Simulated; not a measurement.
An input:

Input:
```yaml
crystal:
  lattice:
    - [7.5439838257, 1.8475457218, 0.0]
    - [-7.5439838257, 1.8475457218, 0.0]
    - [-3.5901904528, 0.0, 8.9432789532]
  atoms:
    - { symbol: Nb, position: [0.0, 0.0, 0.0] }
    - { symbol: Nb, position: [0.6382969685, 0.3617030315, 0.2893442941] }
    - { symbol: Nb, position: [0.3617030315, 0.6382969685, 0.7106557059] }
    - { symbol: Te, position: [0.646233592, 0.353766408, 0.0164864495] }
    - { symbol: Te, position: [0.353766408, 0.646233592, 0.9835135505] }
    - { symbol: Te, position: [0.2937561912, 0.7062438088, 0.3834671767] }
    - { symbol: Te, position: [0.7062438088, 0.2937561912, 0.6165328233] }
    - { symbol: Te, position: [0.993388217, 0.006611783, 0.6967318906] }
    - { symbol: Te, position: [0.006611783, 0.993388217, 0.3032681094] }
kpoints:
  mp_grid: { grid: [11, 11, 5] }
  band_path:
    path:
      - [[0.0, 0.0, 0.0], [0.2674108017, 0.2674108017, 0.0]]  # Γ-C
      - [[-0.2674108017, 0.7325891983, 0.0], [-0.5, 0.5, 0.0], [0.0, 0.0, 0.0], [-0.5, 0.5, 0.5], [-0.2572557164, 0.7427442836, 0.5]]  # C_2-Y_2-Γ-M_2-D
      - [[0.2572557164, 0.2572557164, 0.5], [0.0, 0.0, 0.5], [0.0, 0.0, 0.0]]  # D_2-A-Γ
      - [[0.0, 0.5, 0.5], [0.0, 0.0, 0.0], [0.0, 0.5, 0.0]]  # L_2-Γ-V_2
    npoints: 12
hamiltonian:
  xc: r2scan
  pseudopotentials: { kind: paw }
scf:
  n_extra_bands: 18
  convergence: { dr2_threshold: 0.0000000001 }
  occupations: { method: gaussian, width: 0.05 }
checkpoint: { write: metal.run }
output:
  forces: true
  stress: true
  eigenvalues: true
  cutoff_correction: 700 eV
  dos:
    e_range: [-15.0, 12.0]
    de: 0.05
    nscf_kmesh: { grid: [17, 17, 7] }
    projected: { site_lists: { cell: [Nb, Te] } }
```

How many symmetry operations and irreducible k-points will the run report?

4 operations, 168 of 605 k-points.

With a cutoff of 500 eV, how many plane waves at Γ?

6351.

It took about 40 core-minutes (a rough figure) on shared server cores.

Space group C2/m. The first step of the workflow began from a Materials Project structure, measured or hypothetical; the Crystallography Open Database files this formula in space group No. 12, but the cells were not matched. Its standing as an ambient phase is unchecked. Symmetry was held in the r²SCAN relaxation; whether a distortion lowers the energy is not shown. The run is not spin-polarised. A crystal of weakly bound layers computed without a dispersion correction: the cell and the soft elastic constants depend strongly on that. With an odd number of electrons in the cell and no spin polarisation, the count alone makes it a metal. Scalar-relativistic: spin–orbit coupling is off unless named, which matters more the heavier the elements.

Potentials: the later of the program's two PAW sets.

The program is a plane-wave DFT code.
